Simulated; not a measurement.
Theory: DFT PBE, scalar-relativistic, plane waves, PAW. Cutoff 420 eV, Γ-centred meshes of about 0.25 Å⁻¹ or finer for metals and 0.3 Å⁻¹ for insulators (2π included), Gaussian smearing. Collinear spin where magnetic atoms keep a moment.

A search for TiBrF3 relaxed 21 candidates briefly (structure types from databases with the species swapped and cells proposed by chemical analogy, of up to 10 atoms) and refined the best few, then tested the leader with random kicks.

Energies over the elements count from the elements' standard structures at the same level (F₂ as a molecule), with no fitted energy shifts. The references include crystalline Br.

Q: What did the search find?

A: Space group P1 (No. 1), triclinic, a = 5.076 Å, b = 5.098 Å, c = 6.648 Å, α = 102.8°, β = 104.3°, γ = 111.5°. Ti has 3 F at 1.76 Å and 1 Br at 2.35 Å; around Br lies 1 Ti at 2.35 Å; F on its first site has 1 Ti at 1.76 Å; F on its second site is surrounded by 1 Ti at 1.76 Å; F on its third site has 1 Ti at 1.76 Å. It came from a cell built on the sites of a database cell of Ag3SI (P1). The next of the refined candidates lies 4 meV/atom higher, a margin that mesh noise or the functional's error could turn. Its energy over the elements is −2.802 eV/atom, and it has a gap of 3.60 eV on the mesh, with no moments. Its phonons weren't computed. With its atoms moved at random it came back.

```cif
data_structure
_symmetry_space_group_name_H-M 'P1'
_symmetry_Int_Tables_number 1
_cell_length_a 5.0759
_cell_length_b 5.0984
_cell_length_c 6.6478
_cell_angle_alpha 102.827
_cell_angle_beta 104.262
_cell_angle_gamma 111.456
_cell_volume 145.59
loop_
_atom_site_label
_atom_site_type_symbol
_atom_site_symmetry_multiplicity
_atom_site_Wyckoff_symbol
_atom_site_fract_x
_atom_site_fract_y
_atom_site_fract_z
_atom_site_occupancy
Ti1 Ti 1 a 0.01291 0.11945 0.60327 1
Br1 Br 1 a 0.64948 0.76554 0.26156 1
F1 F 1 a 0.92909 0.02994 0.82753 1
F2 F 1 a 0.03552 0.47773 0.62004 1
F3 F 1 a 0.37301 0.14135 0.61960 1
```

It is the lowest that this search found, not a proven ground state; larger cells weren't tried, and a mixture of other phases may lie lower. No dispersion correction is applied, so the spacing and binding between layers, chains or molecules are poorly described. Kohn–Sham gaps at this level usually fall short of measured ones. The reference form of Br is held partly by dispersion forces, which this level lacks. The runs of the search kept here took about 190 CPU minutes on Arm Neoverse V2, a shared host. Some types were kept out of the candidates beforehand, so the set may lack a known form.
